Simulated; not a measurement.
GeSb₂Te₄:
```xyz
7
Lattice="2.1310 1.2304 13.8711 -2.1310 1.2304 13.8711 0.0000 -2.4607 13.8711" Properties=species:S:1:pos:R:3 pbc="T T T"
Ge     0.0000     0.0000     0.0000
Sb     0.0000     0.0000    17.5596
Sb     0.0000     0.0000    24.0537
Te     0.0000     0.0000     5.3876
Te     0.0000     0.0000    36.2256
Te     0.0000     0.0000    12.1911
Te     0.0000     0.0000    29.4221
```

Relaxed with r²SCAN+D4. Special points in fractions of this cell's reciprocal vectors: Γ (0.000, 0.000, 0.000); T (0.500, 0.500, 0.500); H2 (0.828, 0.172, 0.500); H0 (0.500, -0.172, 0.172); L (0.500, 0.000, 0.000); S0 (0.336, -0.336, 0.000); S2 (0.664, 0.000, 0.336); F (0.500, 0.000, 0.500).

Problem. List the band energies nearest the valence-band maximum at these points for plane-wave PAW r²SCAN+D4.

Solution. In eV from the valence-band maximum; about four levels below and three above (degenerate sets whole), none deeper than 8.9 eV; points with the same levels are listed once.

| k | below | above |
|---|---|---|
| Γ | -1.46 -1.46 -0.73 -0.19 | 0.60 0.60 0.75 |
| T | -1.38 -1.38 -1.17 0.00 | 0.43 0.43 0.58 |
| H2 | -2.75 -1.44 -1.18 -0.83 | 1.11 1.59 1.61 |
| L | -1.83 -1.72 -1.66 -0.96 | 0.72 1.22 1.30 |
| S0 | -2.68 -1.53 -1.09 -0.89 | 1.22 1.29 1.98 |
| F | -2.49 -2.03 -1.46 -0.66 | 0.61 0.88 1.93 |

Space group R-3m. The r²SCAN+D4 relaxation kept the symmetry of its start. Spin–orbit coupling is left out wherever it is not named.

Potentials: the later of the program's two PAW sets.
